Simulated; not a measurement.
**Nuclear-site quantities of InTe as the cell is scaled**

```
In Te
1.0
     3.61000    0.00000    0.00000
     0.00000    3.61000    0.00000
     0.00000    0.00000    3.61000
In Te
1 1
Cartesian
  0.0000 0.0000 0.0000
  1.8050 1.8050 1.8050
```

Atoms are numbered in the order listed.

The geometry is COD entry 1537671, unchecked; take it as a test cell.

No spin–orbit coupling, which matters for the heavy atoms here.

The calculation used DFT, LDA, all-electron PAW with datasets made for the crystal, scalar-relativistic.

Sampling and basis: a Γ-centred 10×10×10 k mesh, Fermi–Dirac smearing of 0.05 eV, cutoff 260 eV (chosen by the program for this cell), no spin polarisation.

The contact density is the mean electron density over the nuclear volume; its changes set Mössbauer isomer shifts. Changes below are taken from the unscaled cell, where it is 1.12845e+06 e/Å³ at In1, 1.46279e+06 e/Å³ at Te2.

Volumes at which the program chose other datasets or cutoffs are left out.

The datasets are made afresh for each cell, so very small changes are uncertain. Scalar relativity leaves out the p1/2 density at heavy nuclei.

Question: Does compression raise or lower the contact density at In1?

Answer: It lowers it, by 4.94 e/Å³ over the whole range.

Question: Tabulate the changes with volume.

Answer: 
```
V/V(cell)  P (GPa)  Δρ(0) In1 (e/Å³)  Δρ(0) Te2 (e/Å³)
   0.9400     14.4             -3.88              0.07
   0.9600     12.1             -2.50              0.14
   0.9800     10.1             -1.19              0.08
   0.9900      9.1             -0.57              0.04
   1.0000      8.2              0.00              0.00
   1.0100      7.4              0.54             -0.02
   1.0200      6.5              1.06             -0.05
```

Run times: 7 timed runs behind this (inputs of 2 atoms) needed 6.6 to 12 s of wall time each (median 7.2 s), on one thread of Arm Neoverse V2. Launch command: `dft run input.yaml --threads 1 --pin off --max-ram 3072MiB --backend cpu --events-out ev --progress --plain --runs-dir out`. The hosts were shared, so the times are rough. The program was a development build.
